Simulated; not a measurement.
ZrN (rock salt)

```xyz
2
Lattice="0.0000 2.2931 2.2931 2.2931 0.0000 2.2931 2.2931 2.2931 0.0000" Properties=species:S:1:pos:R:3 pbc="T T T"
N      0.0000     0.0000     0.0000
Zr     2.2931     2.2931     2.2931
```

The atoms are displaced by Q × the pattern below (from a DFPT mode at Γ, largest move 1; Q in Å), at fixed cell. It is one choice among 3 degenerate patterns.

| atom | x | y | z |
|---|---|---|---|
| N1 | 0.000 | 0.000 | -1.000 |
| Zr2 | 0.000 | 0.000 | 0.154 |

Calculation: r2SCAN (plane waves to 500 eV, PAW, scalar-relativistic). k mesh 17×17×17 (Γ-centred), Fermi-Dirac smearing 0.05 eV. The energy includes the smearing's −TS. With partly filled bands, energies and forces of such displacements shift with the k mesh and the smearing. ZrN is run without spin polarisation. ZrN was relaxed with its symmetry unable to fall. ΔE is measured from the undisplaced structure. The last digit holds for this mesh only.

```
Q (Å)    ΔE (meV/cell)
-------  -------------
-0.1000           70.4
-0.0833           48.8
-0.0667       withheld
-0.0500           17.6
-0.0333            7.8
-0.0167            2.0
0.0000             0.0
0.0167             2.0
0.0333             7.8
0.0500            17.6
0.0667        withheld
0.0833            48.8
0.1000            70.4
```

Task: Fit an even polynomial form (powers 2, 4) to the given rows and predict ΔE at Q = 0.0667.

Result: Least squares on the 11 given rows: ΔE = (7030)·Q² + (897.9)·Q⁴, in meV/cell with Q in Å; root-mean-square residual 0.02 meV/cell. At 0.0667 the fit gives 31.3 meV/cell; the calculation gives 31.2 meV/cell, so the interpolation is off by 0.1 (+0.3 %). The quadratic term alone would give 31.3 meV/cell.

(A displaced cell: forces are minus the slopes of the energy, force constants its curvatures, and phonons follow from these.)
